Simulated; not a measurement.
TaS$_{2}$ (CdI2 type)

```yaml
crystal:
  lattice:
    - [3.36644, 0.00000, 0.00000]
    - [-1.68322, 2.91543, 0.00000]
    - [0.00000, 0.00000, 5.95434]
  atoms:
    - { symbol: Ta, position: [0.00000, 0.00000, 0.00000] }
    - { symbol: S, position: [0.33333, 0.66667, 0.25511] }
    - { symbol: S, position: [0.66667, 0.33333, 0.74489] }
```

In this cell atom 3 (S, nearest neighbour Ta at 2.467 Å; its periodic images, 3.4 Å or more away, move with it) is moved by s along Cartesian [110], unit vector (0.707, 0.707, 0.000); all other atoms and the cell stay fixed.

These are r2SCAN+rVV10 (plane waves to 500 eV, PAW, scalar-relativistic) values and carry that method's errors. k mesh 13×13×7 (Γ-centred), Fermi-Dirac smearing 0.05 eV. The energy includes the smearing's −TS. Left out: 2 of 11 points, with atoms too close for the PAW data. With partly filled bands, energies and forces of such displacements shift with the k mesh and the smearing. Spin-orbit coupling is left out, though Ta is heavy. TaS2 is run without spin polarisation. TaS2 was relaxed with its symmetry unable to fall. ΔE is measured from the undisplaced structure. The last digit holds for this mesh only.

```json
[
 {"s (Å)": "-0.444", "ΔE (meV/cell)": "770.3"},
 {"s (Å)": "-0.296", "ΔE (meV/cell)": "320.7"},
 {"s (Å)": "-0.148", "ΔE (meV/cell)": "75.1"},
 {"s (Å)": "0.000", "ΔE (meV/cell)": "0.0"},
 {"s (Å)": "0.148", "ΔE (meV/cell)": "66.5"},
 {"s (Å)": "0.296", "ΔE (meV/cell)": "251.1"},
 {"s (Å)": "0.444", "ΔE (meV/cell)": "533.0"},
 {"s (Å)": "0.592", "ΔE (meV/cell)": "884.0"},
 {"s (Å)": "0.740", "ΔE (meV/cell)": "1250.9"}
]
```

Task: What force constant k = d²E/ds² at s = 0 does the table give?

Result: 6.4 eV/Å². It is the second difference of the nearest points, corrected with the next pair.

Task: With k = 6.44 eV/Å² from the forces, is the well harmonic out to s = 0.740 Å?

Result: ½ks² = 1763 meV/cell against the computed 1251 meV/cell, so the well is softer than harmonic there.

(A displaced cell: forces are minus the slopes of the energy, force constants its curvatures, and phonons follow from these.)
